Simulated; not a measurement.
BeSnN₂ in space group R-3m (No. 166; Sn on 3b, Be on 3a, N on 6c) under volume change, PBE (plane waves, PAW), shape and atoms relaxed at each volume.

```json
[
 {"V (Å³/atom)": "11.530", "E − E(relaxed) (meV/atom)": "53.2", "P (GPa)": "16.27", "gap on the k-mesh (eV)": "1.85"},
 {"V (Å³/atom)": "11.910", "E − E(relaxed) (meV/atom)": "22.3", "P (GPa)": "9.95", "gap on the k-mesh (eV)": "1.64"},
 {"V (Å³/atom)": "12.290", "E − E(relaxed) (meV/atom)": "5.3", "P (GPa)": "4.57", "gap on the k-mesh (eV)": "1.43"},
 {"V (Å³/atom)": "12.670", "E − E(relaxed) (meV/atom)": "0.0", "P (GPa)": "0.01", "gap on the k-mesh (eV)": "1.23"},
 {"V (Å³/atom)": "13.050", "E − E(relaxed) (meV/atom)": "___", "P (GPa)": "___", "gap on the k-mesh (eV)": "___"},
 {"V (Å³/atom)": "13.430", "E − E(relaxed) (meV/atom)": "17.9", "P (GPa)": "-7.16", "gap on the k-mesh (eV)": "0.86"},
 {"V (Å³/atom)": "13.811", "E − E(relaxed) (meV/atom)": "___", "P (GPa)": "___", "gap on the k-mesh (eV)": "___"}
]
```

**Question.** What belongs in the gaps?

**Answer.** 
- 13.050, E − E(relaxed) (meV/atom): 4.7
- 13.050, P (GPa): -3.87
- 13.050, gap on the k-mesh (eV): 1.04
- 13.811, E − E(relaxed) (meV/atom): 38.2
- 13.811, P (GPa): -9.92
- 13.811, gap on the k-mesh (eV): 0.69

**Question.** What does a third-order Birch–Murnaghan fit give for V₀, B₀ and B′?

**Answer.** V₀ = 12.67 Å³/atom, B₀ = 140 GPa, B′ = 4.5.

**Question.** How does the gap respond to pressure near equilibrium?

**Answer.** dE_g/d ln V ≈ -6.5 eV, so dE_g/dP = −(dE_g/d ln V)/B₀ ≈ 46 meV/GPa (for the gap sampled on this mesh).

The start of the workflow was typed in or built on a structure type; neither database checked (COD, Materials Project) lists it. Whether it is the stable phase at ambient conditions was not checked. Symmetry was held in the PBE relaxation; whether a distortion lowers the energy is not shown. Scalar-relativistic: spin–orbit coupling is off unless named, which matters more the heavier the elements.

Potentials: the later of the program's two PAW sets.
